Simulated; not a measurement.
Several inputs for PbSe with Cs replacing Pb

Cell: a supercell of PbSe (rock salt type, Fm-3m) built from an entry of the Crystallography Open Database (COD), with all atoms left at the host's positions.

Space group Fm-3m (No. 225); a = 18.3639 Å.

```
site  Wyckoff  site symmetry       x       y       z
  Cs       4a           m-3m  0.0000  0.0000  0.0000
 Pb2      48h           m.m2  0.1667  0.1667  0.0000
 Pb5      32f            .3m  0.3333  0.1667  0.1667
Pb15      24e           4m.m  0.5000  0.5000  0.3333
Se28      32f            .3m  0.1667  0.1667  0.1667
Se30      24e           4m.m  0.5000  0.5000  0.1667
Se32      48i           m.m2  0.5000  0.3333  0.3333
Se41       4b           m-3m  0.5000  0.5000  0.5000
```

One atom of each set is listed; the run and its k-mesh use a cell of 54 atoms with edges of 12.99, 12.99, 12.99 Å.

Reference run. Computed with an electronic-structure code: DFT, PBE, plane waves and PAW, scalar-relativistic, 420 eV cutoff, Γ-centred 2×2×2 k-points, Fermi–Dirac smearing 0.01 eV, cell charge -1.

It gives V_zz (10²¹ V/m²) Se30 -11.17 (η 0.00), Pb15 -7.34 (η 0.00), among others. Each of these runs changes the input as listed (caps on SCF iterations aside):

A. kpoints.mp_grid: mp_grid → mp_gri
B. kpoints.mp_grid.shift: not typed → [0.5, 0.5, 0.5]; hamiltonian.xc: pbe → r2scan

Question: How does each run end, and how far do the gradients move?

Answer: 

```json
{"run": "A", "Se30 V_zz (η)": "–", "Pb15 V_zz (η)": "–", "largest change of a gradient tensor, all atoms": "–", "note": "refused: unknown field `mp_gri`"}
{"run": "B", "Se30 V_zz (η)": "-10.94 (0.01)", "Pb15 V_zz (η)": "-8.22 (0.09)", "largest change of a gradient tensor, all atoms": "0.91", "note": "converged; another functional; cutoff taken 500 eV; the mesh lowers the symmetry"}
```

Run B moves a gradient tensor by up to 0.91, on Pb5 (V_zz from -0.068 to -0.89); against its own size the tensor moves most on Pb2 among sites above 0.3 (by 0.83, V_zz from 2.01 to 2.60). Run A holds a misspelt key.

Run B changes kpoints.mp_grid.shift, hamiltonian.xc together, so the table can't tell their shares apart.

On the reference run: The defect repeats with the cell of 54 atoms, so it feels its images: sites between two images don't show the values beside a lone defect, and zeros or small values of η there can come from the images' arrangement. A uniform background compensates the cell's charge. Spin–orbit coupling is left out, which by the program's warning shifts gradients at and beside heavy atoms such as Pb by some per cent, and by up to a factor of two. With a gap of 0.5 eV on this mesh, small gradients can still move by 0.1 × 10²¹ V/m² or more as the k-mesh gets denser. The neighbours have not yet relaxed around the defect (largest force 1.2 eV/Å), so a real crystal will differ.
